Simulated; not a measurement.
Consider the following.

CdSnN2:
```
CdSnN2
1.0
    6.05145     0.00000     0.00000
    0.00000     7.13458     0.00000
    0.00000     0.00000     5.72460
Cd Sn N
4 4 8
Cartesian
  3.52882   6.24831   5.71186
  2.52262   0.88627   2.84956
  5.54835   2.68102   2.84956
  0.50310   4.45356   5.71186
  3.49608   2.66984   5.72210
  2.55537   4.46474   2.85980
  5.58109   6.23713   2.85980
  0.47035   0.89745   5.72210
  3.43064   2.77629   2.06429
  2.62081   4.35829   4.92659
  5.64653   6.34358   4.92659
  0.40492   0.79100   2.06429
  3.60916   6.14065   2.24440
  2.44229   0.99393   5.10669
  5.46801   2.57336   5.10669
  0.58344   4.56122   2.24440
```

This is the PBEsol-relaxed structure.

Task: All from the unnamed program at the PBEsol level (PAW), unless another level is named. Give the electronic character.

Result: no gap, with almost no states at the Fermi level (zero-gap or semimetallic).

Task: What about the formation energy from the elements (no fitted shifts)?

Result: 0.16 eV/atom.

Task: Give the gap with spin–orbit coupling.

Result: none (metallic).

Space group Pna2_1. The workflow started from a Materials Project entry (that database holds measured and hypothetical structures alike); the Crystallography Open Database copy checked does not list it. Whether it is the stable phase at ambient conditions was not checked. The cell was relaxed with PBEsol under the symmetry of its start; its stability against distortions is not shown here. Its formation energy is positive at this level, so the cell may be metastable or incomplete. The references are the lowest solids computed at this level, not always the standard phases (solids in place of the gases). Scalar-relativistic: spin–orbit coupling is off unless named, which matters more the heavier the elements.

Potentials: the later of the program's two PAW sets.
